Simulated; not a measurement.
## MgAu4Se4Cl4O12 — quadrupolar parameters

The cell is a computed structure from the Materials Project (it need not be an observed phase), taken as it stands.

```
Mg Se Au Cl O
1.0
     4.85217    0.00000    0.00000
     0.51828   10.07073    0.00000
     0.00684    1.08150   11.09284
Mg Se Au Cl O
1 4 4 4 12
Cartesian
  1.4835 8.8938 1.4150
  3.9719 8.7384 3.6124
  0.8393 8.2626 9.7801
  4.0371 3.0816 0.8343
  1.8606 2.3551 8.0707
  0.3124 6.0031 1.8938
  4.4357 1.1691 10.7319
  5.0349 5.0614 8.9636
  0.8924 10.5483 5.7101
  1.7732 5.7570 7.4698
  3.8653 5.1369 3.5604
  1.5503 2.2344 4.8051
  4.5861 8.7387 6.5917
  3.2009 9.2763 2.2070
  3.5566 4.5154 10.3016
  0.4830 7.8183 2.8232
  0.2483 1.7240 0.6941
  0.5605 4.1971 1.0414
  4.4228 9.4086 9.9694
  1.4261 7.0434 0.4313
  0.2570 3.1661 8.3027
  5.0136 10.1173 3.8188
  4.6053 6.9340 9.6800
  2.2284 1.7873 9.5928
  1.0790 0.8236 7.5480
```

Atoms are numbered from 1 in the order listed; like atoms form one site, named after its first atom.

The numbers come from a DFT calculation (r2SCAN, plane waves and PAW, scalar-relativistic, 500 eV cutoff, Γ-centred 7×4×3 k-points, Fermi–Dirac smearing 0.05 eV).

Conventions: |V_zz| ≥ |V_yy| ≥ |V_xx|, η = (V_xx − V_yy)/V_zz, C_Q = eQV_zz/h.

²⁵Mg: I = 5/2, Q = 199.4 mb; ¹⁹⁷Au: I = 3/2, Q = 547.0 mb; Cl-35: I = 3/2, Q = -81.12 mb; ¹⁷O: I = 5/2, Q = -25.58 mb. Quadrupole moments are those of Pyykkö's year-2017 table.

| site | atoms (order as listed) | first shell | V_zz (10²¹ V/m²) | η | C_Q (MHz) |
| --- | --- | --- | --- | --- | --- |
| Mg | 1 | 3 O at 1.93–2.10 Å; also 4 O at 3.00–3.26 Å | -2.12 | 0.85 | -10.2 |
| Se2 | 2 | 3 O at 1.69–1.82 Å | -32.1 | 0.40 | – |
| Se3 | 3 | 3 O at 1.72–1.85 Å | -32.8 | 0.41 | – |
| Se4 | 4 | 3 O at 1.73–1.78 Å | -33.5 | 0.22 | – |
| Se5 | 5 | 3 O at 1.67–1.81 Å | -33.8 | 0.19 | – |
| Au6 | 6 | 3 O at 2.01–2.11 Å, 1 Cl at 2.28 Å | -5.89 | 0.45 | -77.9 |
| Au7 | 7 | 2 O at 2.05–2.06 Å, angle 169°; also 4 O at 2.56–3.23 Å | -24.5 | 0.95 | -324 |
| Au8 | 8 | 3 O at 2.01–2.07 Å, 1 Cl at 2.29 Å; also 1 O at 3.20 Å | 5.28 | 0.88 | 69.8 |
| Au9 | 9 | 2 O at 2.00–2.07 Å, 2 Cl at 2.30–2.32 Å | 8.62 | 0.30 | 114 |
| Cl10 | 10 | 1 Au at 2.29 Å | 30.5 | 0.01 | -59.8 |
| Cl11 | 11 | 1 Au at 2.28 Å | 32.5 | 0.02 | -63.8 |
| Cl12 | 12 | 1 Au at 2.30 Å; also 1 Se at 3.28 Å | 29.9 | 0.02 | -58.6 |
| Cl13 | 13 | 1 Au at 2.32 Å; also 1 Se at 3.04 Å | 26.1 | 0.12 | -51.2 |
| O14 | 14 | 1 Se at 1.69 Å, 1 Mg at 1.93 Å, angle 133°; also 1 Au at 3.23 Å | 13.92 | 0.08 | -8.61 |
| O15 | 15 | 1 Se at 1.73 Å, 1 Au at 2.07 Å, angle 117° | 14.30 | 0.87 | -8.84 |
| O16 | 16 | 1 Se at 1.82 Å, 1 Mg at 2.03 Å, 1 Au at 2.05 Å | 13.61 | 0.94 | -8.42 |
| O17 | 17 | 1 Se at 1.73 Å, 1 Au at 2.06 Å, angle 118°; also 1 Mg at 3.07 Å | 14.97 | 0.81 | -9.26 |
| O18 | 18 | 1 Se at 1.78 Å, 1 Au at 2.01 Å, angle 121°; also 1 Au at 3.20 Å | -16.84 | 0.79 | 10.4 |
| O19 | 19 | 1 Se at 1.72 Å, 1 Au at 2.05 Å, angle 116°; also 1 Mg at 3.23 Å | 14.25 | 0.85 | -8.81 |
| O20 | 20 | 1 Se at 1.85 Å, 1 Mg at 2.10 Å, 1 Au at 2.11 Å | 13.80 | 0.81 | -8.54 |
| O21 | 21 | 1 Se at 1.81 Å, 1 Au at 2.01 Å, angle 120°; also 1 Au at 3.22 Å | -16.76 | 0.81 | 10.4 |
| O22 | 22 | 1 Se at 1.74 Å, 1 Au at 2.07 Å, angle 119°; also 1 Mg at 3.00 Å | 14.17 | 0.78 | -8.77 |
| O23 | 23 | 1 Se at 1.72 Å, 1 Au at 2.05 Å, angle 126° | 14.77 | 0.76 | -9.13 |
| O24 | 24 | 1 Se at 1.67 Å; also 2 Au at 2.56–2.95 Å | 14.00 | 0.08 | -8.66 |
| O25 | 25 | 1 Se at 1.80 Å, 1 Au at 2.00 Å, angle 125° | 15.80 | 0.98 | -9.77 |

At Cl10, Cl11, Cl12 and Cl13 V_zz points along its bond to Au (within 3°) in each case. At Se2 and Se4 V_zz stands upright on the plane through its three neighbours (within 11°) in each case. At O14 V_zz points along the shorter of its two bonds, to Se (within 2°).

Se has no stable isotope with a ground-state quadrupole moment in the table, so no C_Q is given.

The largest force is 1.2 eV/Å, so the atoms aren't at the calculated equilibrium and relaxing them would move these values. Spin–orbit coupling is left out, which by the program's warning shifts gradients at and beside heavy atoms such as Au by some per cent, and by up to a factor of two. With these PAW files V_zz is typically within 2 to 3 % of all-electron values, but misses above 10 % occur on Au. Where η is near 1 the sign of V_zz means little.

The run took 10 min of wall time (20 min of CPU time) and 3.9 GiB at its peak, on 2 threads of Arm Neoverse V2 (aarch64; 8 cores open to the job, memory cap 5.0 GiB, no GPU), a shared host with a load of 0.4 a core.
